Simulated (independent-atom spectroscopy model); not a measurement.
## Electron backscattering and penetration of SmYCo₁₀

Material: SmYCo₁₀, density 8.371 g/cm³ (from a DFT-relaxed cell). Monte Carlo simulation with 6000 electron tracks, free-atom Dirac elastic cross sections and the Joy-Luo stopping power; no straggling, secondaries or channelling.

Beam tilt 0° from the normal.

```
beam (keV)  backscatter coefficient  mean exit energy / beam energy  depth holding 99 % of tracks (nm)  median deposition depth (nm)  radius holding 90 % of exits (nm)
         3                     0.32                            0.70                                 55                            17                                 29
         5                     0.32                            0.71                                120                            37                                 63
         7                     0.33                            0.70                                200                            63                                110
```

Run: 0.54 s of CPU time on 1 thread of Intel(R) Xeon(R) Processor @ 2.60GHz (shared host), peak memory 0.87 GiB.
